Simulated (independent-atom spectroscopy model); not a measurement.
Peak areas are calculated for a homogeneous solid (computed cross sections, dipole angular factors, TPP-2M paths, tabulated binding energies of the elements, no chemical shifts). The TPP-2M gap parameter is set to 0, which shortens the paths if the solid is an insulator. Listed are full shells bound by more than 14 eV, with kinetic energy above 150 eV and area above 1 % of the strongest (a doublet is listed only if both partners pass the cuts on binding and kinetic energy, and then whole if its stronger partner passes 1 %); Auger lines and the 2s levels of N, O and F are left out, and shallow levels are bands in real solids. Conditions: photon energy 1486.7 eV, 60° between source and analyser; density 7.599 g/cm³.

Question: Every element of the compound shows at least one peak. Which elements are present, and in what ratio?

```csv
binding energy (eV),relative intensity
26.7,8.5
27.0,2.5
33.6,4.0
57.3,4.3
69.0,20.9
70.0,14.4
182.0,40.2
189.0,20.7
196.3,100.0
206.1,68.9
257.0,18.4
359.2,51.9
412.4,21.4
506.8,17.5
532.0,28.5
```

In this model the signal per atom, relative to the largest, is 1.00 for the peak at 196.3, 0.402 for the peak at 182.0, 0.285 for the peak at 532.0.

Answer: LuBrO. Assignments: 26.7 Lu 5p3/2, 27.0 Br 4s, 33.6 Lu 5p1/2, 57.3 Lu 5s, 69.0 Br 3d5/2, 70.0 Br 3d3/2, 182.0 Br 3p3/2, 189.0 Br 3p1/2, 196.3 Lu 4d5/2, 206.1 Lu 4d3/2, 257.0 Br 3s, 359.2 Lu 4p3/2, 412.4 Lu 4p1/2, 506.8 Lu 4s, 532.0 O 1s. Intensity over signal per atom gives Lu 100.0/1.00 ≈ 100, Br 40.2/0.402 ≈ 100, O 28.5/0.285 ≈ 100, in the ratio 1 : 1 : 1.
